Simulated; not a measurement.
**Mg$_{3}$Sc under strains and displacements**

Computed with an electronic-structure code, DFT PBEsol, scalar-relativistic, plane waves, PAW.

Settings: cutoff 420 eV, Γ-centred mesh 8×8×8 on the computed 4-atom cell, Gaussian smearing of 0.10 eV; no spin polarisation.

Reference cell:

```xyz
4
Lattice="4.5131 0.0000 0.0000 0.0000 4.5131 0.0000 0.0000 0.0000 4.5131" Properties=species:S:1:pos:R:3 pbc="T T T"
Mg    2.2566    2.2566    0.0000
Mg    2.2566    0.0000    2.2566
Mg    0.0000    2.2566    2.2566
Sc    0.0000    0.0000    0.0000
```

Each variant moves atoms of this cell by the vectors given, if any (Å), and then applies a symmetric strain (tensor components, Cartesian axes). The reference cell isn't relaxed at this level. Energies are per atom at zero smearing, counted from the lowest variant. Pressure is positive in compression.

1. no strain; moves: Sc4 (-0.123, 0.040, -0.184)
2. no strain; moves: Mg3 (0.225, 0.000, 0.000)
3. strain (xx yy zz yz xz xy, %) -1.30 -4.30 -1.30 0.03 -0.50 -0.03; moves: Mg1 (0.036, -0.033, -0.064); Mg2 (0.027, 0.000, 0.027); Mg3 (-0.064, 0.033, 0.036); Sc4 (0.001, 0.000, 0.001)
4. no strain; moves: Sc4 (0.000, 0.090, 0.000)

| result | ΔE (meV/atom) | P (GPa) | largest force (eV/Å) |
| --- | --- | --- | --- |
| A | 14.5 | -0.68 | 0.69 |
| B | 25.1 | -0.51 | 1.07 |
| C | 0.0 | -0.88 | 0.42 |
| D | 11.7 | 2.50 | 0.41 |

(1) Which variant gave which result?

Spin polarisation was left out, and a magnetic state may lie lower.

Answers

(1) A is 2, B is 1, C is 4, D is 3.

Time and hardware: 4 timed runs behind this (PBEsol single point; inputs of 4 atoms) took 25 to 77 s of wall time each, on one thread (processor not recorded). Launch command: `dft run input.yaml --threads 1 --pin off --max-ram 1331MiB --backend cpu --events-out ev --progress --plain --runs-dir out`. The program was a development build.
